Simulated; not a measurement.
Input:

Input:
```yaml
crystal:
  lattice:
    - [2.9095323205, 0.0, 0.0]
    - [0.0, 2.9095323205, 0.0]
    - [0.0, 0.0, 2.9095323205]
  atoms:
    - { symbol: Si, position: [0.5, 0.5, 0.5] }
    - { symbol: Ru, position: [0.0, 0.0, 0.0] }
kpoints:
  mp_grid: { grid: [14, 14, 14] }
basis: { xc_grid: 2 }
hamiltonian:
  xc: pbesol
  pseudopotentials: { kind: paw }
scf:
  occupations: { method: gaussian, width: 0.05 }
relax:
  f_tol: 0.002
  max_steps: 60
  cell: { stress_tol: 0.015 }
output: { eigenvalues: true }
```

Output (shortened):

```
Pseudopotential: Si, paw, valence charge 4
Pseudopotential: Ru, paw, valence charge 16
Functional definition: PBEsol
Crystal: 2 atoms, lattice volume = 24.630 Å³
Basis set: ecut = 420 eV, 461 PW (Γ), exchange–correlation on 40×40×40 points (8 copies of the dense FFT grid, shifted against one another)
Bands: 14, of which v1, the nominal top of the filled ones, is band 10 counted from 1 (9 counted from 0)
Symmetry: 48 space group operations
Space group: Pm-3m (ITA 221), of the structure as read, at distance tolerance 2.9e-5 Å
k-points: 120 of 2744
SCF iter   1: F=—  HF=-6439.435537 eV  |F-HF|=—  |Δ(HF+E_count)|=         —  Δρ=1.01e-2  dr2=2.87e-2  ethr=1.77e-3  ⟨swp⟩=5.2  Hψ=9350  notcnv=0
preconditioner: auto → none
SCF iter   2: F=—  HF=-6439.430895 eV  |F-HF|=—  |Δ(HF+E_count)|=   4.64e-3  Δρ=5.91e-3  dr2=1.07e-2  ethr=1.44e-4  ⟨swp⟩=1.5  Hψ=2705  notcnv=0
SCF iter   3: F=—  HF=-6439.428597 eV  |F-HF|=—  |Δ(HF+E_count)|=   2.30e-3  Δρ=5.75e-4  dr2=5.84e-5  ethr=5.35e-5  ⟨swp⟩=2.2  Hψ=2507  notcnv=0
SCF iter   4: F=—  HF=-6439.428627 eV  |F-HF|=—  |Δ(HF+E_count)|=   2.95e-5  Δρ=1.36e-4  dr2=4.03e-6  ethr=2.92e-7  ⟨swp⟩=2.0  Hψ=2732  notcnv=0
iter 5 did not close the SCF: its close was put off for the readings that it lacked (scf_convergence_deferred on its scf_iter line)
SCF iter   5: F=-6439.428626 eV  HF=-6439.428626 eV  |F-HF|=3.72e-8  |Δ(HF+E_count)|=   7.24e-7  Δρ=1.61e-5  dr2=4.93e-8  ethr=2.01e-8  ⟨swp⟩=2.6  Hψ=2580  notcnv=0
SCF iter   6: F=-6439.428626 eV  HF=-6439.428626 eV  |F-HF|=1.58e-10  |Δ(HF+E_count)|=   1.03e-8  Δρ=1.64e-6  dr2=2.31e-10  ethr=2.47e-10  ⟨swp⟩=2.3  Hψ=5819  notcnv=0
SCF 1 converged in 6 iterations: F = -6439.428626 eV  dr2 = 2.31e-10
relax step   1: F+E_penalty+E_count = -6439.42862599 eV  Δ(F+E_penalty+E_count) = +0.000e0 eV  max|allowed force component| = 0.0 eV/Å  Δτ_max = 0.0000 Å  P = -0.021 GPa  Ω = 24.630 Å³  (6 SCF iters, dr2 threshold 1.00e-7 eV, accepted)
Crystal: 2 atoms, lattice volume = 24.628 Å³
iter 1 solved again at ethr=1.38e-10 eV; its pass at ethr=3.10e-3 eV (dr2=2.76e-8 eV) is discarded
SCF iter   1: F=—  HF=-6439.428579 eV  |F-HF|=—  |Δ(HF+E_count)|=         —  Δρ=9.58e-6  dr2=2.79e-8  ethr=1.38e-10  ⟨swp⟩=2.2  Hψ=10243  notcnv=0
preconditioner: auto → none
SCF iter   2: F=—  HF=-6439.428627 eV  |F-HF|=—  |Δ(HF+E_count)|=   4.78e-5  Δρ=4.29e-6  dr2=5.63e-9  ethr=1.38e-10  ⟨swp⟩=2.5  Hψ=2867  notcnv=0
iter 3 did not close the SCF: its close was put off for the readings that it lacked (scf_convergence_deferred on its scf_iter line)
SCF iter   3: F=-6439.428627 eV  HF=-6439.428627 eV  |F-HF|=3.46e-11  |Δ(HF+E_count)|=   1.25e-9  Δρ=6.02e-7  dr2=7.20e-11  ethr=2.81e-11  ⟨swp⟩=2.3  Hψ=2240  notcnv=0
iter 4 did not close the SCF: its close was put off for the readings that it lacked (scf_convergence_deferred on its scf_iter line)
SCF iter   4: F=-6439.428627 eV  HF=-6439.428627 eV  |F-HF|=5.46e-12  |Δ(HF+E_count)|=  1.46e-11  Δρ=2.29e-7  dr2=9.50e-12  ethr=1.00e-12  ⟨swp⟩=1.3  Hψ=1798  notcnv=0
iter 5 did not close the SCF: its close was put off for the readings that it lacked (scf_convergence_deferred on its scf_iter line)
SCF iter   5: F=-6439.428627 eV  HF=-6439.428627 eV  |F-HF|=1.82e-12  |Δ(HF+E_count)|=  3.64e-12  Δρ=6.14e-8  dr2=1.20e-12  ethr=1.00e-12  ⟨swp⟩=1.0  Hψ=1680  notcnv=0
iter 6 did not close the SCF: its close was put off for the readings that it lacked (scf_convergence_deferred on its scf_iter line)
SCF iter   6: F=-6439.428627 eV  HF=-6439.428627 eV  |F-HF|=0.00e0  |Δ(HF+E_count)|=  1.82e-12  Δρ=1.33e-8  dr2=4.75e-14  ethr=1.00e-12  ⟨swp⟩=1.0  Hψ=1680  notcnv=0
SCF iter   7: F=-6439.428627 eV  HF=-6439.428627 eV  |F-HF|=1.82e-12  |Δ(HF+E_count)|=  1.82e-12  Δρ=3.20e-9  dr2=3.03e-15  ethr=1.00e-12  ⟨swp⟩=1.5  Hψ=3905  notcnv=0
SCF 2 converged in 7 iterations: F = -6439.428627 eV  dr2 = 3.03e-15
relax step   2: F+E_penalty+E_count = -6439.42862673 eV  Δ(F+E_penalty+E_count) = -7.426e-7 eV  max|allowed force component| = 0.0 eV/Å  Δτ_max = 0.0000 Å  P = +0.003 GPa  Ω = 24.628 Å³  energy of the carried Pulay correction = +6.211e-7 eV  (7 SCF iters, dr2 …
Crystal: 2 atoms, lattice volume = 24.628 Å³
iter 1 solved again at ethr=9.62e-8 eV; its pass at ethr=3.10e-3 eV (dr2=1.92e-5 eV) is discarded
SCF iter   1: F=—  HF=-6439.428577 eV  |F-HF|=—  |Δ(HF+E_count)|=         —  Δρ=2.37e-6  dr2=1.13e-9  ethr=9.62e-8  ⟨swp⟩=3.0  Hψ=13701  notcnv=0
preconditioner: auto → none
SCF iter   2: F=—  HF=-6439.428625 eV  |F-HF|=—  |Δ(HF+E_count)|=   4.84e-5  Δρ=1.21e-6  dr2=4.31e-10  ethr=5.66e-12  ⟨swp⟩=3.1  Hψ=3802  notcnv=0
SCF iter   3: F=—  HF=-6439.428625 eV  |F-HF|=—  |Δ(HF+E_count)|=  6.00e-11  Δρ=7.40e-7  dr2=1.51e-10  ethr=2.15e-12  ⟨swp⟩=1.0  Hψ=1680  notcnv=0
SCF iter   4: F=—  HF=-6439.428625 eV  |F-HF|=—  |Δ(HF+E_count)|=  2.55e-11  Δρ=3.53e-7  dr2=3.85e-11  ethr=1.00e-12  ⟨swp⟩=2.0  Hψ=2288  notcnv=0
SCF iter   5: F=—  HF=-6439.428625 eV  |F-HF|=—  |Δ(HF+E_count)|=  5.46e-12  Δρ=1.28e-7  dr2=4.98e-12  ethr=1.00e-12  ⟨swp⟩=1.0  Hψ=1680  notcnv=0
iter 6 did not close the SCF: its close was put off for the readings that it lacked (scf_convergence_deferred on its scf_iter line)
SCF iter   6: F=-6439.428625 eV  HF=-6439.428625 eV  |F-HF|=2.73e-12  |Δ(HF+E_count)|=    0.00e0  Δρ=3.65e-8  dr2=3.55e-13  ethr=1.00e-12  ⟨swp⟩=1.0  Hψ=1680  notcnv=0
iter 7 did not close the SCF: its close was put off for the readings that it lacked (scf_convergence_deferred on its scf_iter line)
SCF iter   7: F=-6439.428625 eV  HF=-6439.428625 eV  |F-HF|=9.09e-13  |Δ(HF+E_count)|=  2.73e-12  Δρ=1.05e-8  dr2=2.31e-14  ethr=1.00e-12  ⟨swp⟩=1.0  Hψ=1680  notcnv=0
iter 8 did not close the SCF: its close was put off for the readings that it lacked (scf_convergence_deferred on its scf_iter line)
SCF iter   8: F=-6439.428625 eV  HF=-6439.428625 eV  |F-HF|=1.82e-12  |Δ(HF+E_count)|=  2.73e-12  Δρ=4.76e-9  dr2=4.63e-15  ethr=1.00e-12  ⟨swp⟩=1.0  Hψ=1680  notcnv=0
iter 9 did not close the SCF: its close was put off for the readings that it lacked (scf_convergence_deferred on its scf_iter line)
SCF iter   9: F=-6439.428625 eV  HF=-6439.428625 eV  |F-HF|=3.64e-12  |Δ(HF+E_count)|=  3.64e-12  Δρ=1.78e-9  dr2=7.92e-16  ethr=1.00e-12  ⟨swp⟩=1.0  Hψ=1680  notcnv=0
SCF iter  10: F=-6439.428625 eV  HF=-6439.428625 eV  |F-HF|=0.00e0  |Δ(HF+E_count)|=  1.82e-12  Δρ=8.74e-11  dr2=1.46e-18  ethr=1.00e-12  ⟨swp⟩=2.0  Hψ=4771  notcnv=0
SCF 3 converged in 10 iterations: F = -6439.428625 eV  dr2 = 1.46e-18
relax step   3: F+E_penalty+E_count = -6439.42862497 eV  Δ(F+E_penalty+E_count) = +1.765e-6 eV  max|allowed force component| = 0.0 eV/Å  Δτ_max = 0.0000 Å  P = +0.003 GPa  Ω = 24.628 Å³  stress off target by 3.18e-3 GPa  SCF on the basis re-selected at this …
basis re-selected at this cell: Δ(F+E_penalty+E_count) = +1.765e-6 eV, ΔP = +0.000 GPa vs the last step
the relaxation is at rest under the 48 symmetry operations that the run kept from its start: a minimum is not shown …
SCF converged after 10 iterations
Stability not checked: this state was not tested for a lower state beside it, because too few of the mixer's solves of this state at the end of the SCF gave a …
Free energy (F): -6439.428625 eV
Harris-Foulkes:  -6439.428625 eV  (|F-HF|=0.00e0)
Internal energy: -6439.428156 eV  (E = F + TS)
E sigma→0 (E₀):  -6439.428390 eV
Entropy (-TS):   -0.000469 eV (-0.235 meV/atom)
Fermi energy:    19.756083 eV
--- Per-component energies (eV) ---
  E_band       = -65.346774
  E_kinetic    = 563.690081
  E_local      = -1642.965010  (includes V_loc(G=0)·N_el)
  E_nonlocal   = 370.242659
  E_hartree    = 579.976981
  E_xc         = -247.851057
  E_vxc        = -290.438747  (∫ρ·V_xc dr)
  E_paw        = -3899.002848  (= ΣΔE_a)
  E_vpaw       = -225.829496  (= ΣTr[D̂ρ^β])
  E_aug_tail   = -0.000224  (compensation charges beyond the density's cutoff)
  E_ewald      = -2163.803594
  E_core_change = 0.284857  (= ΣΔE_core)
  E_smearing   = -0.000469  (= −TS)
  E_closure    = 0.000000  (closes the sum)
  Σ components = -6439.428625   (vs F -6439.428625, Δ=0.00e0)
  [band-id]    e_kinetic+e_local+e_nonlocal+2·e_hartree+e_vxc+e_vpaw+e_augmentation_tail = -65.346774   (vs E_band -65.346774, Δ=-5.35e-8)
--- Forces (eV/Å), atoms counted from 1 ---
  atom   1  Si     0.00000000     0.00000000     0.00000000
  atom   2  Ru     0.00000000     0.00000000     0.00000000
  max |Σ_I F_I| component: 0.0 eV/Å
--- Stress (GPa, compression-positive) ---
        0.003180       0.000000       0.000000
        0.000000       0.003180       0.000000
        0.000000       0.000000       0.003180
  P = ⅓ Tr σ = 0.0032 GPa (0.032 kbar)
--- Band table (eV; the first three rows and the last of 120) ---
  k-point 0: bands = ["-53.1528", "-23.1093", "-23.1093", "-23.1093", "6.4138", "14.4619", "14.4619", "18.7868", "18.7868", "18.7868", "22.3341", "22.3341", "22.3341", "29.1249"]
  k-point 1: bands = ["-53.1516", "-23.1240", "-23.1080", "-23.1080", "6.5145", "14.4729", "14.5036", "18.5675", "18.5675", "18.8029", "21.9655", "22.6247", "22.6247", "28.8651"]
  k-point 2: bands = ["-53.1483", "-23.1651", "-23.1044", "-23.1044", "6.8121", "14.4539", "14.6237", "18.0700", "18.0700", "18.8486", "21.1905", "23.3394", "23.3394", "28.1938"]
  k-point 119: bands = ["-53.0838", "-23.3258", "-23.3258", "-23.3258", "12.5010", "12.5010", "12.5010", "16.5116", "20.4894", "20.4894", "22.4607", "22.4607", "22.4607", "26.2195"]
--- Relaxed structure (2 steps of the walk, 2 accepted, 1 SCFs on fresh bases) ---
  F+E_penalty+E_count = -6439.42862497 eV   max|allowed force component| = 0.0 eV/Å   (the final SCF, on the basis selected at the relaxed cell)
  cell:  # Å, volume = 24.6281 Å³
    - [2.9094473244695647, 0.0, 0.0]
    - [0.0, 2.9094473244695647, 0.0]
    - [0.0, 0.0, 2.9094473244695647]
  atoms:
    - { symbol: Si, position: [0.49999999999999994, 0.49999999999999994, 0.49999999999999994] }
    - { symbol: Ru, position: [-1.9636373861190906e-90, 0.0, 0.0] }
```

Cost: around 10 core-seconds (rough) on shared cores.

The workflow started from a Materials Project entry (that database holds measured and hypothetical structures alike); the Crystallography Open Database copy checked does not list it. Its standing as an ambient phase is unchecked. The PBEsol relaxation kept the symmetry of its start; whether a distortion lowers the energy is not shown. No spin polarisation was allowed. Spin–orbit coupling is left out wherever it is not named.

Potentials: the later of the program's two PAW sets.

The program is a plane-wave DFT code.
